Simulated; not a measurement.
GaSb (NiAs type, P6_3/mmc), plane-wave PAW PBEsol, all energies at zero smearing, with the estimated change up to a 700 eV cutoff added, with one set of potentials and settings (totals compare only within such a set). Cell of 4 atoms (2 Ga, 2 Sb): -20302.579 eV.

```tsv
element	reference phase	E (eV/atom)
Ga	Cmce, 4 atoms in the cell	-3743.2073
Sb	R-3m, 2 atoms in the cell	-6408.1643
```

Formation energy per atom, worked out: (-20302.579 − 2×(-3743.2073) − 2×(-6408.1643))/4 = 0.041 eV/atom (4 kJ per mol of atoms), at 0 K, without zero-point energy or fitted corrections.

The start of the workflow was typed in or built on a structure type; neither database checked (COD, Materials Project) lists it. It is not the phase usual at ambient conditions (space group No. 216). The cell was relaxed with PBEsol under the symmetry of its start; of distortions, only those at the zone centre were tested. The references are the lowest solids computed at this level, not always the standard phases. Spin–orbit coupling is left out wherever it is not named.

Potentials: the earlier of the program's two PAW sets. The files were generated under PBE; for other functionals the program regenerates the frozen cores, and for LDA and PBEsol the local potential too.
